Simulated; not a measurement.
# SnSe: 119Sn Mössbauer parameters

Cell: an entry of the Crystallography Open Database (COD) whose atoms were relaxed with PBE, the cell held.

Space group Pnma (No. 62); a = 11.4200, b = 4.1900, c = 4.4600 Å.

| site | Wyckoff | site symmetry | x | y | z |
| --- | --- | --- | --- | --- | --- |
| Sn | 4c | .m. | 0.1178 | 0.2500 | 0.1028 |
| Se | 4c | .m. | 0.3579 | 0.2500 | 0.0207 |

One atom of each set is listed.

All values are calculated (DFT, r2SCAN, plane waves and PAW, scalar-relativistic, 500 eV cutoff, Γ-centred 3×7×6 k-points, Fermi–Dirac smearing 0.02 eV), not measured.

Isomer shifts (against SnO₂) follow from the electron density at the nucleus, δ = α(ρ − ρ₀), with α = 0.093 mm s⁻¹ a₀³ and ρ₀ = 183072.84 a₀⁻³ from a line fitted to 8 measured compounds at this level of theory (rms miss 0.14 mm/s). ΔE_Q = ½eQV_zz(1 + η²/3)^½ with Q = -0.132 b for the 23.9 keV state.

Question: What would the 119Sn spectrum's parameters be?

Answer: 

```json
{"site": "Sn", "atoms": "4", "first shell": "3 Se at 2.77–2.82 Å; also 2 Se at 3.35 Å", "ρ − ρ₀ (a₀⁻³)": "36.2", "δ (mm/s)": "3.36", "ΔE_Q (mm/s)": "0.89", "η": "0.23"}
```

The shift of Sn is typical of Sn(II), and the large splitting points to a stereochemically active lone pair.

Without spin–orbit coupling (the program notes it for Sn) the gradients can shift by some per cent, and by up to a factor of two, as the program warns. With these PAW files V_zz is typically within 2 to 3 % of all-electron values, but misses above 10 % occur on Sn. Shifts outside the range of the fitted compounds (-0.5 to 3.2 mm/s for Sn) are extrapolations.

Hardware: 1 thread of Arm Neoverse V1 (aarch64; 8 cores open to the job, memory cap 3.0 GiB, no GPU), a shared host with a load of 0.7 a core. Wall time 1.8 min, CPU time 1.8 min, peak memory 1.1 GiB.
